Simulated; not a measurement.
A run. Input:

Input:
```yaml
crystal:
  lattice:
    - [3.4934542094, 0.0, 0.0]
    - [-1.7467271047, 3.0254200923, 0.0]
    - [0.0, 0.0, 5.5892228619]
  atoms:
    - { symbol: Tl, position: [0.3333333333, 0.6666666667, 0.75] }
    - { symbol: Tl, position: [0.6666666667, 0.3333333333, 0.25] }
kpoints:
  mp_grid: { grid: [13, 13, 8] }
  band_path:
    path:
      - [[0.0, 0.0, 0.0], [0.5, 0.0, 0.0], [0.3333333333, 0.3333333333, 0.0], [0.0, 0.0, 0.0], [0.0, 0.0, 0.5], [0.5, 0.0, 0.5], [0.3333333333, 0.3333333333, 0.5], [0.0, 0.0, 0.5]]  # Γ-M-K-Γ-A-L-H-A
      - [[0.5, 0.0, 0.5], [0.5, 0.0, 0.0]]  # L-M
      - [[0.3333333333, 0.3333333333, 0.5], [0.3333333333, 0.3333333333, 0.0]]  # H-K
    npoints: 12
basis: { xc_grid: 2 }
hamiltonian:
  xc: pbe
  dispersion: d3bj
  pseudopotentials: { kind: paw }
scf:
  n_extra_bands: 8
  convergence: { dr2_threshold: 0.0000000001 }
  occupations: { method: gaussian, width: 0.1 }
checkpoint: { write: metal.run }
output:
  forces: true
  stress: true
  eigenvalues: true
  cutoff_correction: 700 eV
  dos:
    e_range: [-15.0, 12.0]
    de: 0.05
    nscf_kmesh: { grid: [20, 20, 11] }
    projected: { site_lists: { cell: [Tl] } }
```

Output (shortened):

```
Pseudopotential: Tl, paw, valence charge 13
Functional definition: PBE
Crystal: 2 atoms, lattice volume = 59.073 Å³
Basis set: ecut = 420 eV, 1117 PW (Γ), exchange–correlation on 48×48×80 points (8 copies of the dense FFT grid, shifted against one another)
Bands: 21, of which v1, the nominal top of the filled ones, is band 13 counted from 1 (12 counted from 0)
Symmetry: 24 space group operations
Space group: P63/mmc (ITA 194), of the structure as read, at distance tolerance 3.9e-5 Å
k-points: 105 of 1352
SCF iter   1: F=—  HF=-22888.945775 eV  |F-HF|=—  |Δ(HF+E_count)|=         —  Δρ=6.07e-4  dr2=2.65e-4  ethr=1.77e-3  ⟨swp⟩=5.9  Hψ=11215  notcnv=0  defer=56
preconditioner: auto → Kerker (q_TF=auto, 2.380 Å⁻¹)
SCF iter   2: F=—  HF=-22888.944097 eV  |F-HF|=—  |Δ(HF+E_count)|=   1.68e-3  Δρ=4.20e-4  dr2=1.37e-4  ethr=1.02e-6  ⟨swp⟩=2.0  Hψ=4125  notcnv=0  defer=80
SCF iter   3: F=—  HF=-22888.944115 eV  |F-HF|=—  |Δ(HF+E_count)|=   1.79e-5  Δρ=9.46e-5  dr2=7.10e-6  ethr=5.28e-7  ⟨swp⟩=2.0  Hψ=2342  notcnv=0  defer=80
SCF iter   4: F=—  HF=-22888.944115 eV  |F-HF|=—  |Δ(HF+E_count)|=   2.40e-7  Δρ=4.68e-5  dr2=7.79e-7  ethr=2.73e-8  ⟨swp⟩=2.6  Hψ=3094  notcnv=0  defer=80
SCF iter   5: F=—  HF=-22888.944114 eV  |F-HF|=—  |Δ(HF+E_count)|=   1.66e-6  Δρ=9.67e-6  dr2=4.75e-8  ethr=2.99e-9  ⟨swp⟩=3.0  Hψ=3364  notcnv=0  defer=80
SCF iter   6: F=—  HF=-22888.944114 eV  |F-HF|=—  |Δ(HF+E_count)|=   2.24e-9  Δρ=2.06e-6  dr2=2.66e-9  ethr=1.83e-10  ⟨swp⟩=2.0  Hψ=3359  notcnv=0  defer=80
SCF iter   7: F=—  HF=-22888.944114 eV  |F-HF|=—  |Δ(HF+E_count)|=  2.58e-10  Δρ=8.66e-7  dr2=4.18e-10  ethr=1.02e-11  ⟨swp⟩=3.0  Hψ=3368  notcnv=0  defer=80
SCF iter   8: F=-22888.944114 eV  HF=-22888.944114 eV  |F-HF|=1.09e-11  |Δ(HF+E_count)|=  1.06e-10  Δρ=1.48e-7  dr2=1.72e-11  ethr=1.00e-12  ⟨swp⟩=8.4  Hψ=10445  notcnv=0
SCF 1 converged in 8 iterations: F = -22888.944114 eV  dr2 = 1.72e-11
NSCF: frozen V_eff on 111 k-points
NSCF: frozen V_eff on 264 k-points
SCF converged after 8 iterations
Free energy (F): -22888.944114 eV
Harris-Foulkes:  -22888.944114 eV  (|F-HF|=1.09e-11)
Internal energy: -22888.939661 eV  (E = F + TS)
E sigma→0 (E₀):  -22888.941887 eV
Entropy (-TS):   -0.004453 eV (-2.226 meV/atom)
Estimated correction to a cutoff of 700 eV: -0.002884 eV
Fermi energy:    10.020122 eV
--- Per-component energies (eV) ---
  E_band       = 5.124923
  E_kinetic    = 667.197582
  E_local      = -1786.201996  (includes V_loc(G=0)·N_el)
  E_nonlocal   = 634.267577
  E_hartree    = 659.723436
  E_xc         = -461.576609
  E_vxc        = -284.421973  (∫ρ·V_xc dr)
  E_paw        = -20328.101425  (= ΣΔE_a)
  E_vpaw       = -545.163148  (= ΣTr[D̂ρ^β])
  E_aug_tail   = 0.000068  (compensation charges beyond the density's cutoff)
  E_ewald      = -2273.585219
  E_disp       = -0.663076  (pairwise vdW)
  E_smearing   = -0.004453  (= −TS)
  E_closure    =  0.000000  (closes the sum)
  Σ components = -22888.944114   (vs F -22888.944114, Δ=0.00e0)
  [band-id]    e_kinetic+e_local+e_nonlocal+2·e_hartree+e_vxc+e_vpaw+e_augmentation_tail = 5.124984   (vs E_band 5.124923, Δ=6.14e-5)
--- Forces (eV/Å), atoms counted from 1 ---
  atom   1  Tl     0.00000000     0.00000000     0.00000000
  atom   2  Tl     0.00000000     0.00000000     0.00000000
  max |Σ_I F_I| component: 4.63e-18 eV/Å
--- Stress (GPa, compression-positive) ---
        0.002435       0.000000       0.000000
        0.000000       0.002435       0.000000
        0.000000       0.000000       0.000087
  P = ⅓ Tr σ = 0.0017 GPa (0.017 kbar)
--- Band table (eV; the first three rows and the last of 105) ---
  k-point 0: bands = ["-1.7885", "-1.5897", "-1.5729", "-1.5729", "-1.5245", "-1.5245", "-1.4637", "-1.4637", "-1.1532", "-1.1532", "0.1364", "4.8332", "7.2480", "17.7321", "17.7321", "19.7380", "19.7380", "20.1718", "20.5699", "20.5806", "22.7769"]
  k-point 1: bands = ["-1.7786", "-1.5922", "-1.5876", "-1.5876", "-1.5328", "-1.5328", "-1.4353", "-1.4353", "-1.1586", "-1.1586", "0.2195", "4.2396", "8.0077", "17.7990", "17.7990", "19.4384", "19.6597", "19.6597", "20.1926", "20.5688", "22.6862"]
  k-point 2: bands = ["-1.7508", "-1.6068", "-1.6068", "-1.6034", "-1.5541", "-1.5541", "-1.3771", "-1.3771", "-1.1759", "-1.1759", "0.4738", "3.2445", "9.5003", "17.3953", "17.9943", "17.9943", "19.4308", "19.4308", "20.2368", "20.5332", "22.5191"]
  k-point 104: bands = ["-1.7285", "-1.7285", "-1.5211", "-1.5211", "-1.4347", "-1.4347", "-1.3550", "-1.3550", "-1.1381", "-1.1381", "5.7333", "5.7333", "9.0480", "9.0480", "10.4585", "10.4585", "17.3137", "17.3137", "20.7489", "20.7489", "21.4773"]
```

Cost: around 20 core-seconds (rough) on shared cores.

Space group P6_3/mmc (hcp (Mg type)). Symmetry was held in the PBE+D3(BJ) relaxation. The pairwise dispersion correction was not fitted to metals. Spin–orbit coupling is left out wherever it is not named.

Potentials: the later of the program's two PAW sets.

The program is a plane-wave DFT code.
